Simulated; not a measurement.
According to plane-wave PAW PBEsol, ScSiCN in the trigonal phase (P3m1; Sc on 1b, Si on 1c, C on 1b, N on 1c) relaxes to a = 3.294 Å, c = 5.163 Å. Against the elements it lies at -0.84 eV/atom, with no fitted shifts.

The Kohn–Sham gap is 1.87 eV (indirect). The valence maximum lies at K and the conduction minimum at H (2 equivalent valleys). HSE06 on the same cell gives 3.03 eV. Electrons at the band edge weigh 0.59, 0.59, 14 mₑ (principal values). The hole mass is 0.66, 0.91, 0.91 mₑ (principal values).

An equation-of-state fit gives a bulk modulus of 1660 kbar. The relaxed-ion elastic constants in GPa are C11 = 301, C12 = 110, C13 = 118, C14 = 2.7, C33 = 228, C44 = 31.3. The elastic constants imply a Debye temperature near 596 K. Perturbation theory gives ε∞ = 8.02 (xx = yy), 7.82 (zz). Letting the ions move raises it to ε0 = 13.3 (xx = yy), 16.1 (zz). Born charges are Sc +3.36, Si +2.90, C -3.02, N -3.25 e. Without the LO–TO term the highest mode at Γ lies at 21.48 THz.

The start of the workflow was typed in or built on a structure type; neither database checked (COD, Materials Project) lists it. Its standing as an ambient phase is unchecked. The PBEsol relaxation kept the symmetry of its start; whether a distortion lowers the energy is not shown. The run is not spin-polarised. The volume moved by -18 % from the start of the relaxation. The references are the lowest solids computed at this level, not always the standard phases (solids in place of the gases).

Potentials: the earlier of the program's two PAW sets. The files were generated under PBE; for other functionals the program regenerates the frozen cores, and for LDA and PBEsol the local potential too.
